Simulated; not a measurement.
VN (rock salt)

```xyz
2
Lattice="0.0000 2.0514 2.0514 2.0514 0.0000 2.0514 2.0514 2.0514 0.0000" Properties=species:S:1:pos:R:3 pbc="T T T"
N      0.0000     0.0000     0.0000
V      2.0514     2.0514     2.0514
```

The slice is a {100} plane (indices of the conventional cell) through the point (0.500, 0.500, 0.500) (fractional), spanned by u = [100] and v = [0 1 -1] in vectors of this cell: u (2.90 Å) and v (2.90 Å, at 90° to u). It covers one period; positions are fractions (u, v).

Computed with r2SCAN (plane waves to 500 eV, PAW, scalar-relativistic). k mesh 19×19×19. Near the nuclei the fields are pseudised (PAW); where an atom keeps semicore shells as valence, they peak there. Relaxed VN ends ferromagnetic. VN was relaxed with its symmetry unable to fall. Other magnetic orders were not checked, so this need not be the ground state.

Three fields on this plane, each scaled to ten steps between its own extremes (0 low, 9 high; the total valence density on a logarithmic scale, the potential cut 8 eV below its top; x marks points blanked near nuclei; v = 0 in the bottom row):

Map A
```
|xxxxxxx7321237xxxxxx|
|xxxxxx952101259xxxxx|
|xxxxxx531000135xxxxx|
|xxxxx3210xxx0123xxxx|
|xxxx321xxxxxxx123xxx|
|xx9521xxxxxxxxx1259x|
|87531xxxxxxxxxxx1357|
|43210xxxxxxxxxxx0123|
|2210xxxxxxxxxxxxx012|
|1100xxxxxxxxxxxxx001|
|2210xxxxxxxxxxxxx012|
|43210xxxxxxxxxxx0123|
|87531xxxxxxxxxxx1357|
|xx9521xxxxxxxxx1259x|
|xxxx321xxxxxxx123xxx|
|xxxxx3210xxx0123xxxx|
|xxxxxx531000135xxxxx|
|xxxxxx952101259xxxxx|
|xxxxxxx7321237xxxxxx|
|xxxxxxx8421248xxxxxx|
```

Map B
```
|xxxxxxx0011100xxxxxx|
|xxxxxx001343100xxxxx|
|xxxxxx015787510xxxxx|
|xxxxx0159xxx9510xxxx|
|xxxx016xxxxxxx610xxx|
|xx0016xxxxxxxxx6100x|
|00015xxxxxxxxxxx5100|
|00159xxxxxxxxxxx9510|
|0137xxxxxxxxxxxxx731|
|1148xxxxxxxxxxxxx841|
|0137xxxxxxxxxxxxx731|
|00159xxxxxxxxxxx9510|
|00015xxxxxxxxxxx5100|
|xx0016xxxxxxxxx6100x|
|xxxx016xxxxxxx610xxx|
|xxxxx0159xxx9510xxxx|
|xxxxxx015787510xxxxx|
|xxxxxx001343100xxxxx|
|xxxxxxx0011100xxxxxx|
|xxxxxxx0001000xxxxxx|
```

Map C
```
|xxxxxxx1699961xxxxxx|
|xxxxxx037999730xxxxx|
|xxxxxx047999740xxxxx|
|xxxxx0257xxx7520xxxx|
|xxxx004xxxxxxx400xxx|
|xx0024xxxxxxxxx4200x|
|11345xxxxxxxxxxx5431|
|66777xxxxxxxxxxx7776|
|8999xxxxxxxxxxxxx999|
|9999xxxxxxxxxxxxx999|
|8999xxxxxxxxxxxxx999|
|66777xxxxxxxxxxx7776|
|11345xxxxxxxxxxx5431|
|xx0024xxxxxxxxx4200x|
|xxxx004xxxxxxx400xxx|
|xxxxx0257xxx7520xxxx|
|xxxxxx047999740xxxxx|
|xxxxxx037999730xxxxx|
|xxxxxxx1699961xxxxxx|
|xxxxxxx0699960xxxxxx|
```

### Question
Assign the maps to these fields: ELF of the up spins; spin density, up minus down; electrostatic potential energy of an electron, from the cell's mean.

### Answer
A is the spin density, up minus down; B is the ELF of the up spins; C is the electrostatic potential energy of an electron, from the cell's mean.
